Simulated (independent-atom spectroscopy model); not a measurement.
# Photoelectron survey of Er₂Co₃Si₅

Material: Er₂Co₃Si₅, density 7.523 g/cm³ (from a DFT-relaxed cell). Simulated survey. Each area is atoms × Dirac-Hartree-Slater cross section × dipole angular factor (unpolarised light) × TPP-2M mean free path, with flat transmission and tabulated elemental binding energies, so there are no chemical shifts. The TPP-2M gap parameter is set to 0, which shortens the paths if the solid is an insulator. Listed are full shells bound by more than 14 eV, with kinetic energy above 150 eV and area above 1 % of the strongest (a doublet is listed only if both partners pass the cuts on binding and kinetic energy, and then whole if its stronger partner passes 1 %); Auger lines and the 2s levels of N, O and F are left out, and shallow levels are bands in real solids.

Input settings:

```yaml
task: "xps"
elements: ["Er", "Co", "Si"]
counts: [2, 3, 5]
density: 7.523   # g/cm^3
photon_energy: 1253.6   # eV
source_analyser_angle: 60   # deg
valence_electrons: 65
tpp_gap_parameter: 0.0   # eV
```

Conditions: photon energy 1253.6 eV, 60° between source and analyser.

```csv
binding energy (eV),assignment,relative intensity
24.7,Er 5p3/2,4.9
31.4,Er 5p1/2,2.3
50.6,Er 5s,2.5
58.9,Co 3p3/2,18.0
59.9,Co 3p1/2,9.3
99.2,Si 2p3/2,13.7
99.8,Si 2p1/2,7.0
101.0,Co 3s,10.6
149.7,Si 2s,21.1
167.6,Er 4d,100.0
320.2,Er 4p3/2,30.0
366.2,Er 4p1/2,12.4
449.8,Er 4s,10.3
778.1,Co 2p3/2,92.2
793.2,Co 2p1/2,46.4
925.1,Co 2s,25.3
```

Problem. How do the shares of the listed intensity compare with the atomic fractions?

Solution. Co: 49.7 % of the intensity, 30.0 % of the atoms; Er: 40.0 % of the intensity, 20.0 % of the atoms; Si: 10.3 % of the intensity, 50.0 % of the atoms. Subshell cross sections and mean free paths differ from peak to peak.
